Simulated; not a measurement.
## CaMg: distorted cells

Computed with an electronic-structure code, DFT PBE, scalar-relativistic, plane waves, PAW.

Cutoff 420 eV; k points 8×10×10 on the computed 2-atom cell (Γ-centred); Gaussian smearing, width 0.10 eV; no spin polarisation.

Reference cell:

```xyz
2
Lattice="4.0274 0.0000 0.0000 0.0000 4.0274 0.0000 0.0000 0.0000 3.8616" Properties=species:S:1:pos:R:3 pbc="T T T"
Ca    0.0000    0.0000    1.9308
Mg    2.0137    2.0137    0.0000
```

Each variant moves atoms of this cell by the vectors given, if any (Å), and then applies a symmetric strain (tensor components, Cartesian axes). The reference cell isn't relaxed at this level. Energies are per atom at zero smearing, counted from the lowest variant. Pressure is positive in compression.

1. strain (xx yy zz yz xz xy, %) 8.58 3.17 1.99 -0.95 0.00 0.00; moves: Ca1 (-0.150, 0.000, 0.000); Mg2 (0.150, 0.000, 0.000)
2. strain (xx yy zz yz xz xy, %) 10.82 -0.04 3.68 0.00 3.08 0.00; moves: Ca1 (0.000, 0.100, 0.000); Mg2 (0.000, -0.100, 0.000)
3. strain (xx yy zz yz xz xy, %) 7.31 -0.16 4.37 -0.44 0.00 0.00; moves: Ca1 (0.000, 0.005, -0.030); Mg2 (0.000, -0.005, 0.030)

```tsv
result	ΔE (meV/atom)	P (GPa)	largest force (eV/Å)
A	52.3	-2.12	0.47
B	36.2	-2.45	0.27
C	0.0	-2.29	0.09
```

Task: Which variant gave which result?

Result: A is 1, B is 2, C is 3.

Time and hardware: 3 timed runs behind this (PBE single point; inputs of 2 atoms) needed 35 to 47 s of wall time each, on one thread (processor not recorded). Launch command: `dft run input.yaml --threads 1 --pin off --max-ram 1331MiB --backend cpu --events-out ev --progress --plain --runs-dir out`. The program was a development build.
